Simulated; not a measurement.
Relaxed-ion elastic tensor of TeO$_{2}$ in space group P2_12_12_1 (No. 19; Te on 4a, O on 4a, O on 4a) in GPa (Voigt order), the unnamed program at the r²SCAN level (PAW); density 5.57 g/cm³, 15.85 Å³ per atom.

```
59.2   6.6   8.4   0.0   0.0   0.0
 6.6  56.1  26.6   0.0   0.0   0.0
 8.4  26.6  50.8   0.0   0.0   0.0
 0.0   0.0   0.0  46.2   0.0   0.0
 0.0   0.0   0.0   0.0  42.3   0.0
 0.0   0.0   0.0   0.0   0.0  28.3
```

Question: Is the crystal mechanically stable?

Answer: Yes: the smallest eigenvalue of C is 26.7 GPa.

Question: Work out the Voigt, Reuss and Hill averages.

Answer: K_V = 27.7, K_R = 27.4, K_H = 27.6; G_V = 31.7, G_R = 26.1, G_H = 28.9 GPa.

Question: Give Young's modulus, Poisson's ratio, Pugh's ratio and the universal anisotropy index.

Answer: E = 9KG/(3K + G) = 64.2 GPa; ν = 0.11; K/G = 0.95 (brittle by the Pugh limit of 1.75); A_U = 5G_V/G_R + K_V/K_R − 6 = 1.07.

Question: Estimate the sound speeds and the Debye temperature.

Answer: v_l = √((K + 4G/3)/ρ) = 3440 m/s, v_t = √(G/ρ) = 2280 m/s, mean 2490 m/s; Θ = (h/k)(3n/4πV)^(1/3) v_m = 295 K.

Question: Solve the Christoffel equation for the three sound speeds along x, y, z.

Answer: Eigenvalues of C_ijkl n_j n_l equal ρv² (piezoelectric stiffening left out). In km/s, slowest first: x 2.25, 2.75, 3.26; y 2.25, 2.88, 3.17; z 2.75, 2.88, 3.02.

Question: How much does each axis shrink under pressure?

Answer: Linear compressibilities β_i = Σ_j S_ij (j = 1 to 3): x 14, y 11, z 12 per TPa.

The workflow started from a Materials Project entry (that database holds measured and hypothetical structures alike); the Crystallography Open Database files this formula in space group No. 19, but the cells were not matched. Whether it is the stable phase at ambient conditions was not checked. The cell was relaxed with r²SCAN under the symmetry of its start; whether a distortion lowers the energy is not shown. Spin–orbit coupling is left out wherever it is not named.

Potentials: the earlier of the program's two PAW sets.
